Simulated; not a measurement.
## Property card for ZrCo6Ge6

ZrCo6Ge6:
```
CELL_PARAMETERS angstrom
      5.02316     0.00000     0.00000
     -2.51158     4.35018     0.00000
      0.00000     0.00000     7.67921
ATOMIC_POSITIONS crystal
  Ge 0.33333 0.66667 0.00000
  Ge 0.66667 0.33333 0.00000
  Ge 0.00000 0.00000 0.34034
  Ge 0.00000 0.00000 0.65966
  Zr 0.00000 0.00000 0.00000
  Co 0.50000 0.00000 0.25041
  Co 0.50000 0.50000 0.25041
  Co 0.00000 0.50000 0.25041
  Co 0.00000 0.50000 0.74959
  Co 0.50000 0.50000 0.74959
  Co 0.50000 0.00000 0.74959
  Ge 0.33333 0.66667 0.50000
  Ge 0.66667 0.33333 0.50000
```

Space group P6/mmm (No. 191); conventional cell a = 5.023 Å, b = 5.023 Å, c = 7.679 Å, α = 90.00°, β = 90.00°, γ = 120.00°.

Method: plane-wave PAW r²SCAN. The cell and atoms are relaxed at this level. Other levels are named where they apply.

Cell and energy:

```
Quantity                                                      Result
-----------------------------------------------------  -------------
Volume per atom                                             12.91 Å³
Density                                                   8.71 g/cm³
Formation energy from the elements (no fitted shifts)  -0.18 eV/atom
```

Electronic structure:

```
Quantity                                                                    Result
------------------------------------  --------------------------------------------
Electronic character                                             metallic (no gap)
Density of states at the Fermi level  0.56 states/eV per atom (mean over ±0.08 eV)
Gap with spin–orbit coupling                                       none (metallic)
```

Magnetism:

```
Item                                              Result
--------------  ----------------------------------------
Magnetic order  non-magnetic (starting moments vanished)
```

Mechanics:

```
Quantity                              Value
----------------------------------  -------
Bulk modulus (Birch–Murnaghan fit)  185 GPa
Pressure derivative B′                  4.7
```

Charges:

```
Property                                         Value
-------------  ---------------------------------------
Bader charges  Ge -0.34 to +0.16, Zr +1.58, Co -0.18 e
```

The workflow started from an entry of the Crystallography Open Database (COD). Whether it is the stable phase at ambient conditions was not checked. Symmetry was held in the r²SCAN relaxation; its stability against distortions is not shown here. The workflow began spin-polarised and lost its moments. The references are the lowest solids computed at this level, not always the standard phases. Scalar-relativistic: spin–orbit coupling is off unless named, which matters more the heavier the elements.

Potentials: the later of the program's two PAW sets.
